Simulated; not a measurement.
Input and command of a calculation (plane waves; scalar-relativistic PAW potentials unless the input names others):

```yaml
crystal:
  lattice:
    - [5.9981579794, 0.0, 0.0]
    - [-2.9990789897, 5.1945571861, 0.0]
    - [0.0, 0.0, 3.4037062974]
  atoms:
    - { symbol: Sr, position: [0.3333333333, 0.6666666667, 0.5] }
    - { symbol: Sr, position: [0.6666666667, 0.3333333333, 0.5] }
    - { symbol: Hf, position: [0.0, 0.0, 0.0] }
basis:
  ecutwfc: 420
kpoints:
  mp_grid: { grid: [12, 11, 15] }
hamiltonian:
  xc: pbe
scf:
  occupations: { method: gaussian, width: 0.1 }
  max_iter: 50
output:
  forces: true
  eigenvalues: true
  stress: true
```

```bash
dft run input.yaml --threads 1 --pin off --max-ram 2560MiB --backend cpu --events-out ev --progress --plain --runs-dir out
```

Abridged log:
```
Warning: crystal.symmetry: narrowed to the stabiliser of the k-point mesh — unitary ops 24 → 4; excluded 20 operations that carry a point of the 12×11×15 mesh (shift [0, 0, 0]) off the mesh (the run samples exactly the mesh kpoints.mp_grid names, as under crystal.symmetry.detect: false, and its converged state has the mesh's symmetry, not the crystal's; ε∞, the Born charges and the force constants of a linear response (`dielectric:` by the response, `phonons.method: dfpt`) are averaged over those of the crystal's operations that the state keeps within a tolerance, where `mesh_tensors`, `unaver ...
Pseudopotentials: kind: paw
Pseudopotential: Sr, paw, valence charge 10, recommended cutoff 420 eV (normal)
Pseudopotential: Hf, paw, valence charge 26, recommended cutoff 420 eV (normal)
Functional definition: PBE
Crystal: 3 atoms, lattice volume = 106.052 Å³
Basis set: ecut = 420 eV, 2081 PW (Γ), exchange–correlation on 90×90×48 points (8 copies of the dense FFT grid, shifted against one another)
Bands: 28, of which v1, the nominal top of the filled ones, is band 23 counted from 1 (22 counted from 0)
Symmetry: 4 space group operations
k-points: 536 of 1980
Initial density: superposition of atomic densities (neutral atoms: chi_scale 0, normalization atom), corrected by the library's trained network
Initial wavefunctions: pseudopotential atomic-orbital guess
Functional: x = pbe(κ = 0.804, μ = 0.21951497), c = pbe(β = 0.06672455)
SCF iter   1: F=—  HF=-22807.616986 eV  |F-HF|=—  |Δ(HF+E_count)|=         —  Δρ=4.52e-3  dr2=2.52e-2  ethr=1.77e-3  ⟨swp⟩=7.6  Hψ=72963  notcnv=0
SCF iter   2: F=—  HF=-22807.618655 eV  |F-HF|=—  |Δ(HF+E_count)|=   1.67e-3  Δρ=2.80e-3  dr2=1.24e-2  ethr=5.48e-5  ⟨swp⟩=1.6  Hψ=19855  notcnv=0
SCF iter   3: F=—  HF=-22807.618200 eV  |F-HF|=—  |Δ(HF+E_count)|=   4.54e-4  Δρ=6.82e-4  dr2=1.10e-3  ethr=2.69e-5  ⟨swp⟩=2.0  Hψ=17266  notcnv=0
SCF iter   4: F=—  HF=-22807.618128 eV  |F-HF|=—  |Δ(HF+E_count)|=   7.23e-5  Δρ=2.75e-4  dr2=1.11e-4  ethr=2.39e-6  ⟨swp⟩=2.4  Hψ=23275  notcnv=0
SCF iter   5: F=—  HF=-22807.618149 eV  |F-HF|=—  |Δ(HF+E_count)|=   2.08e-5  Δρ=1.39e-4  dr2=2.52e-5  ethr=2.40e-7  ⟨swp⟩=2.0  Hψ=27437  notcnv=0
SCF iter   6: F=—  HF=-22807.618126 eV  |F-HF|=—  |Δ(HF+E_count)|=   2.30e-5  Δρ=5.47e-5  dr2=6.12e-6  ethr=5.48e-8  ⟨swp⟩=2.0  Hψ=27546  notcnv=0
SCF iter   7: F=—  HF=-22807.618126 eV  |F-HF|=—  |Δ(HF+E_count)|=   1.26e-8  Δρ=1.24e-5  dr2=2.29e-7  ethr=1.33e-8  ⟨swp⟩=2.0  Hψ=17292  notcnv=0
SCF iter   8: F=-22807.618126 eV  HF=-22807.618126 eV  |F-HF|=2.91e-11  |Δ(HF+E_count)|=   3.59e-8  Δρ=2.96e-6  dr2=9.48e-9  ethr=2.17e-10  ⟨swp⟩=6.5  Hψ=68879  notcnv=0
SCF 1 converged in 8 iterations: F = -22807.618126 eV  dr2 = 9.48e-9
SCF converged after 8 iterations
Free energy (F): -22807.618126 eV
Harris-Foulkes:  -22807.618126 eV  (|F-HF|=2.91e-11)
Internal energy: -22807.575977 eV  (E = F + TS)
E sigma→0 (E₀):  -22807.597051 eV
Entropy (-TS):   -0.042149 eV (-14.050 meV/atom)
Fermi energy:    9.569584 eV
--- Forces (eV/Å), atoms counted from 1 ---
  atom   1  Sr     0.00004227     0.00001765     0.00000000
  atom   2  Sr    -0.00004227    -0.00001765     0.00000000
  atom   3  Hf     0.00000000     0.00000000     0.00000000
--- Stress (GPa, compression-positive) ---
       -0.003734       0.000118       0.000000
        0.000118      -0.003345       0.000000
        0.000000       0.000000      -0.010705
  P = ⅓ Tr σ = -0.0059 GPa (-0.059 kbar)
```

One setting here is unusual or wrong in general: a mesh that breaks the symmetry (kpoints.mp_grid.grid: [12, 12, 14] → [12, 11, 15]). For this cell it did little harm to the result: the run converged in 8 SCF iterations with an energy at zero smearing 0.16 meV/atom below the reference's, pressure -0.01 GPa, largest force 0.000 eV/Å, no gap on the mesh. The program drops the symmetry operations that the mesh breaks, which leaves more k-points to solve, 536 here. A reference run on usual settings, whose relaxation ended at this geometry, converged, and the end of its own relaxation has pressure 0.00 GPa, largest force 0.000 eV/Å, no gap on the mesh.

It took 88 s on 1 thread of Arm Neoverse V1, with other jobs on the host, peak memory 1.2 GiB.